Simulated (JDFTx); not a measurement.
```yaml
surface: ScB2(1 0 -1 0), B outermost, slab composition Sc3B6
bulk: ScB2, P6/mmm, lattice of mp-2252 (not re-optimised)
slab: 9 atoms in 9 planes, 1x1, 7.0 Å between the outermost planes
in-plane cell: 3.145 × 3.535 Å, 11.12 Å²
cell_height: 23.3 Å
sampling: 8×6×1 k mesh, Fermi smearing 0.01 Ha, no spin polarisation
```

Whether this polymorph is the ambient one wasn't checked. Neither spin polarisation nor a larger cell was tried.

Profiles through the double layer of this slab, charged, in CANDLE, water, 2 M NaCl; PBE, GBRV ultrasoft potentials, plane waves to 20/100 Ha, JDFTx (a modified build). z is the height above the outermost atoms, φ the plane-averaged electrostatic potential energy of an electron (zero in the bulk liquid), ρ_b the bound charge of solvent and ions, s the cavity shape function (0 in the solid, 1 in the liquid).

```
z (Å)  n (e/Å³)     s  φ (eV)  ρ_b (10⁻³ e/Å³)
-----  --------  ----  ------  ---------------
0.95     0.0785  0.00  -2.033            -0.53
1.42     0.0239  0.00  -0.602            -5.66
1.88     0.0064  0.03  -0.094            -3.99
2.35     0.0016  0.20  -0.034             0.58
2.81     0.0004  0.49  -0.022             0.29
3.28     0.0001  0.78  -0.016             0.06
3.75     0.0000  0.97  -0.013             0.01
4.21     0.0000  1.00  -0.010            -0.01
4.68     0.0000  1.00  -0.008            -0.01
5.14     0.0000  1.00  -0.007            -0.01
5.61     0.0000  1.00  -0.005            -0.01
6.08     0.0000  1.00  -0.004            -0.01
6.54     0.0000  1.00  -0.003             0.00
7.01     0.0000  1.00  -0.003             0.00
7.47     0.0000  1.00  -0.002             0.00
7.94     0.0000  1.00  -0.002             0.00
```

Task: Is the electrode positively or negatively charged, and roughly by how much?

Result: Positively: σ = 7.0 μC/cm² per face. The liquid's bound charge is of the opposite sign overall, and far from the surface φ decays with the screening length (2.1 Å).
